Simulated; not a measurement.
Values for one crystal, relaxed and computed with plane-wave PAW PBEsol; other levels are named.

- Volume per atom: 14.45 Å³
- Electronic character: metallic (no gap)
- Bulk modulus (Birch–Murnaghan fit): 109 GPa
- Zone-centre stability: no imaginary mode at Γ
- Pressure derivative B′: 4.5
- Highest zone-centre frequency: 325 cm^-1
- Formation energy from the elements (no fitted shifts): -0.17 eV/atom

Q: Pick the material that matches.
(A) TiAl, CsCl type
(B) AlNi, CsCl type
(C) AlCo, rock salt
(D) Al2Cu, I4/mcm (Cu on 4a, Al on 8h)

A: D, Al2Cu, I4/mcm (Cu on 4a, Al on 8h)

Symmetry was held in the PBEsol relaxation. No spin polarisation was allowed. As this level gives no gap, phonon frequencies hold no LO–TO term and depend on the k-mesh and smearing (Fermi–Dirac, 0.1 eV here). The references are the lowest solids computed at this level, not always the standard phases.

Potentials: the earlier of the program's two PAW sets. The files were generated under PBE; for other functionals the program regenerates the frozen cores, and for LDA and PBEsol the local potential too.
